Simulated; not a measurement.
Input file for the program:

Input:
```yaml
crystal:
  lattice:
    - [4.8377157843, 0.0, 0.0]
    - [-2.4188578922, 4.1895847655, 0.0]
    - [0.0, 0.0, 3.895436957]
  atoms:
    # started spin-polarised (site moments not shown); ended ferrimagnetic
    - { symbol: Y, position: [0.0, 0.0, 0.0] }
    - { symbol: Co, position: [0.3333333333, 0.6666666667, 0.0] }
    - { symbol: Co, position: [0.6666666667, 0.3333333333, 0.0] }
    - { symbol: Co, position: [0.5, 0.0, 0.5] }
    - { symbol: Co, position: [0.5, 0.5, 0.5] }
    - { symbol: Co, position: [0.0, 0.5, 0.5] }
kpoints:
  mp_grid: { grid: [10, 10, 11] }
  band_path:
    path:
      - [[0.0, 0.0, 0.0], [0.5, 0.0, 0.0], [0.3333333333, 0.3333333333, 0.0], [0.0, 0.0, 0.0], [0.0, 0.0, 0.5], [0.5, 0.0, 0.5], [0.3333333333, 0.3333333333, 0.5], [0.0, 0.0, 0.5]]  # Γ-M-K-Γ-A-L-H-A
      - [[0.5, 0.0, 0.5], [0.5, 0.0, 0.0]]  # L-M
      - [[0.3333333333, 0.3333333333, 0.5], [0.3333333333, 0.3333333333, 0.0]]  # H-K
    npoints: 12
basis: { xc_grid: 2 }
hamiltonian:
  xc: pbesol
  pseudopotentials: { kind: paw }
magnetization: { spin_polarized: true }
scf:
  n_extra_bands: 17
  convergence: { dr2_threshold: 0.0000000001 }
  occupations: { method: gaussian, width: 0.1 }
checkpoint: { write: metal.run }
output:
  forces: true
  stress: true
  eigenvalues: true
  cutoff_correction: 700 eV
  dos:
    e_range: [-15.0, 12.0]
    de: 0.05
    nscf_kmesh: { grid: [15, 15, 16] }
    projected: { site_lists: { cell: [Co, Y] } }
```

Output (shortened):

```
Pseudopotential: Y, paw, valence charge 11
Pseudopotential: Co, paw, valence charge 17
Functional definition: PBEsol
Crystal: 6 atoms, lattice volume = 78.953 Å³
Basis set: ecut = 420 eV, 1543 PW (Γ), exchange–correlation on 72×72×54 points (8 copies of the dense FFT grid, shifted against one another)
Bands: 65, of which v1, the nominal top of the filled ones, is band 48 counted from 1 (47 counted from 0)
Symmetry: 24 space group operations
Space group: P6/mmm (ITA 191), of the structure as read, at distance tolerance 4.3e-5 Å
k-points: 84 of 1100
SCF iter   1: F=—  HF=-29263.166463 eV  |F-HF|=—  |Δ(HF+E_count)|=         —  Δρ=1.28e-1 (↑7.06e-2 ↓1.28e-1)  dr2=1.88e1  dr2_m=7.22e-1  M=7.502 μB ∫|m|=8.277 μB  β_m=0.30  ethr=3.10e-3  ⟨swp⟩=5.6  Hψ=33952  notcnv=0  defer=176
Mixer restart at iter 1: flushing history
preconditioner: auto → Kerker (q_TF=auto, 2.819 Å⁻¹)
spin=Collinear: Kerker preconditioning applied to the charge; magnetization (m = ρ↑ − ρ↓) channel mixes plain (no charge-response kernel on spin).
SCF iter   2: F=—  HF=-29256.840059 eV  |F-HF|=—  |Δ(HF+E_count)|=    6.33e0  Δρ=5.24e-2 (↑2.69e-2 ↓5.24e-2)  dr2=7.91e-1  dr2_m=1.04e0  M=7.836 μB ∫|m|=8.803 μB  β_m=0.34  ethr=3.10e-3  ⟨swp⟩=2.8  Hψ=21927  notcnv=0  defer=1233
SCF iter   3: F=—  HF=-29257.943559 eV  |F-HF|=—  |Δ(HF+E_count)|=    1.10e0  Δρ=2.72e-2 (↑2.72e-2 ↓1.57e-2)  dr2=3.07e-1  dr2_m=2.77e-1  M=7.578 μB ∫|m|=8.644 μB  β_m=0.52  ethr=8.24e-4  ⟨swp⟩=2.0  Hψ=13857  notcnv=0  defer=1234
SCF iter   4: F=—  HF=-29259.749109 eV  |F-HF|=—  |Δ(HF+E_count)|=    1.81e0  Δρ=2.25e-2 (↑2.25e-2 ↓1.45e-2)  dr2=9.50e-1  dr2_m=1.84e-2  M=7.195 μB ∫|m|=8.344 μB  β_m=0.76  ethr=3.20e-4  ⟨swp⟩=2.1  Hψ=16496  notcnv=0  defer=1233
SCF iter   5: F=—  HF=-29260.598896 eV  |F-HF|=—  |Δ(HF+E_count)|=   8.50e-1  Δρ=1.15e-2 (↑1.15e-2 ↓6.19e-3)  dr2=2.48e-1  dr2_m=2.07e-2  M=6.956 μB ∫|m|=8.156 μB  β_m=0.79  ethr=3.20e-4  ⟨swp⟩=2.4  Hψ=20450  notcnv=0  defer=1233
SCF iter   6: F=—  HF=-29260.610998 eV  |F-HF|=—  |Δ(HF+E_count)|=   1.21e-2  Δρ=8.96e-3 (↑6.37e-3 ↓8.96e-3)  dr2=8.96e-2  dr2_m=1.45e-2  M=6.891 μB ∫|m|=8.135 μB  β_m=0.72  ethr=2.58e-4  ⟨swp⟩=2.0  Hψ=17609  notcnv=0  defer=1281
SCF iter   7: F=—  HF=-29260.565102 eV  |F-HF|=—  |Δ(HF+E_count)|=   4.59e-2  Δρ=3.72e-3 (↑3.72e-3 ↓2.86e-3)  dr2=2.80e-2  dr2_m=2.94e-4  M=6.868 μB ∫|m|=8.188 μB  β_m=0.69  ethr=9.33e-5  ⟨swp⟩=2.0  Hψ=16415  notcnv=0  defer=1281
SCF iter   8: F=—  HF=-29260.601212 eV  |F-HF|=—  |Δ(HF+E_count)|=   3.61e-2  Δρ=2.08e-3 (↑1.54e-3 ↓2.08e-3)  dr2=8.09e-3  dr2_m=8.55e-5  M=6.912 μB ∫|m|=8.223 μB  β_m=0.85  ethr=2.92e-5  ⟨swp⟩=2.0  Hψ=14834  notcnv=0  defer=1281
SCF iter  22: F=-29260.605629 eV  HF=-29260.605629 eV  |F-HF|=1.46e-11  |Δ(HF+E_count)|=  7.28e-12  Δρ=7.29e-8 (↑1.33e-8 ↓7.29e-8)  dr2=5.13e-12  dr2_m=6.58e-13  M=6.929 μB ∫|m|=8.241 μB  ethr=1.00e-12  ⟨swp⟩=6.6  Hψ=33249  notcnv=0
SCF 1 converged in 22 iterations: F = -29260.605629 eV  dr2 = 5.13e-12
NSCF: frozen V_eff on 111 k-points
NSCF: frozen V_eff on 243 k-points
SCF converged after 22 iterations
Magnetization: 6.9295 μB (51.4647 up, 44.5353 down)
Absolute magnetization: 8.2420 μB (∫|ρ↑−ρ↓|, with the PAW one-centre terms)
Spin contamination: 0.2381 ħ² per cell (⟨S²⟩ above its minimum at these occupations)
Per-site moments (μB) at R_I (Å): [(-0.16202082998604916, 1.1521358105115043), (1.4992564130860324, 0.9886153037229805), (1.4992564130860326, 0.9886153037229805), (1.5191267953162073, 0.9886153037229805), (1.5191267953162082, 0.9886153037229806), …
Free energy (F): -29260.605629 eV
Harris-Foulkes:  -29260.605629 eV  (|F-HF|=1.46e-11)
Internal energy: -29260.556551 eV  (E = F + TS)
E sigma→0 (E₀):  -29260.581090 eV
Entropy (-TS):   -0.049078 eV (-8.180 meV/atom)
Estimated correction to a cutoff of 700 eV: -0.017751 eV
Fermi energy:    16.656072 eV
--- Per-component energies (eV) ---
  E_band       = -1423.792528
  E_kinetic    = 2586.040193
  E_local      = -17409.577959  (includes V_loc(G=0)·N_el)
  E_nonlocal   = 2329.422869
  E_hartree    = 7395.516966
  E_xc         = -963.667187
  E_vxc        = -1224.975727  (∫ρ·V_xc dr)
  E_paw        = -10188.975310  (= ΣΔE_a)
  E_vpaw       = -2495.736222  (= ΣTr[D̂ρ^β])
  E_aug_tail   = 0.000379  (compensation charges beyond the density's cutoff)
  E_ewald      = -13010.407372
  E_core_change = 1.090869  (= ΣΔE_core)
  E_smearing   = -0.049078  (= −TS)
  E_closure    =  0.000000  (closes the sum)
  Σ components = -29260.605629   (vs F -29260.605629, Δ=0.00e0)
  [band-id]    e_kinetic+e_local+e_nonlocal+2·e_hartree+e_vxc+e_vpaw+e_augmentation_tail = -1423.792535   (vs E_band -1423.792528, Δ=-6.06e-6)
--- Forces (eV/Å), atoms counted from 1 ---
  atom   1  Y      0.00000000     0.00000000     0.00000000
  atom   2  Co     0.00000000     0.00000000     0.00000000
  atom   3  Co     0.00000000     0.00000000     0.00000000
  atom   4  Co     0.00000000     0.00000000     0.00000000
  atom   5  Co     0.00000000     0.00000000     0.00000000
  atom   6  Co     0.00000000     0.00000000     0.00000000
  max |Σ_I F_I| component: 1.16e-18 eV/Å
--- Stress (GPa, compression-positive) ---
        0.003223       0.000000       0.000000
        0.000000       0.003223       0.000000
        0.000000       0.000000       0.000372
  P = ⅓ Tr σ = 0.0023 GPa (0.023 kbar)
--- Band table (eV; the first three rows and the last of 168) ---
  k-point 0 ↑: bands = ["-79.0386", "-78.9837", "-78.9837", "-78.9493", "-78.9394", "-42.6392", "-42.6163", "-42.4731", "-42.4731", "-42.4371", "-42.3736", "-42.3736", "-42.3396", "-42.3396", "-42.3209", "-42.3209", "-42.2722", "-42.2670", "-42.2670", …
  k-point 1 ↑: bands = ["-79.0376", "-78.9837", "-78.9837", "-78.9493", "-78.9405", "-42.6487", "-42.6088", "-42.4717", "-42.4717", "-42.4275", "-42.3924", "-42.3924", "-42.3208", "-42.3208", "-42.3205", "-42.3205", "-42.2722", "-42.2689", "-42.2689", …
  k-point 2 ↑: bands = ["-79.0346", "-78.9837", "-78.9837", "-78.9492", "-78.9434", "-42.6707", "-42.5867", "-42.4678", "-42.4678", "-42.4194", "-42.4194", "-42.4052", "-42.3193", "-42.3193", "-42.2937", "-42.2937", "-42.2740", "-42.2740", "-42.2722", …
  k-point 83 ↓: bands = ["-77.1863", "-77.1811", "-77.1653", "-77.1645", "-77.1622", "-40.8376", "-40.8038", "-40.7370", "-40.7090", "-40.6995", "-40.6063", "-40.5924", "-40.5849", "-40.5776", "-40.5618", "-40.5318", "-40.5311", "-40.5210", "-40.5185", …
```

Cost: very roughly 4 core-minutes on shared cores.

The first step of the workflow began from a Materials Project structure, measured or hypothetical; the Crystallography Open Database files this formula in space group No. 191, but the cells were not matched. Its standing as an ambient phase is unchecked. Symmetry was held in the PBEsol relaxation; whether a distortion lowers the energy is not shown. The final state is ferrimagnetic, chosen from 4 collinear starts compared on coarse meshes (ties went to the first, and starts can fall back to one state), not a proven ground state. Scalar-relativistic: spin–orbit coupling is off unless named, which matters more the heavier the elements.

Potentials: the later of the program's two PAW sets.

The program is a plane-wave DFT code.
